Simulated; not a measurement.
Here is the system:

KNbO$_{3}$:
```xyz
5
Lattice="3.9962 0.0000 0.0000 0.0000 3.9962 0.0000 0.0000 0.0000 3.9962" Properties=species:S:1:pos:R:3 pbc="T T T"
K      0.0000     0.0000     0.0000
Nb     1.9981     1.9981     1.9981
O      0.0000     1.9981     1.9981
O      1.9981     1.9981     0.0000
O      1.9981     0.0000     1.9981
```

This is the r²SCAN-relaxed structure.

All from the unnamed program at the r²SCAN level (PAW), unless another level is named. Predict the highest zone-centre frequency (without LO–TO term).

489 cm⁻¹.

Give the bulk modulus (Birch–Murnaghan fit).

195 GPa.

Space group Pm-3m (cubic perovskite). This is a known high-temperature phase of the composition, computed here at zero pressure and temperature. The r²SCAN relaxation kept the symmetry of its start. At this level the phase is dynamically unstable (imaginary phonons). The run is not spin-polarised.

Potentials: the later of the program's two PAW sets.
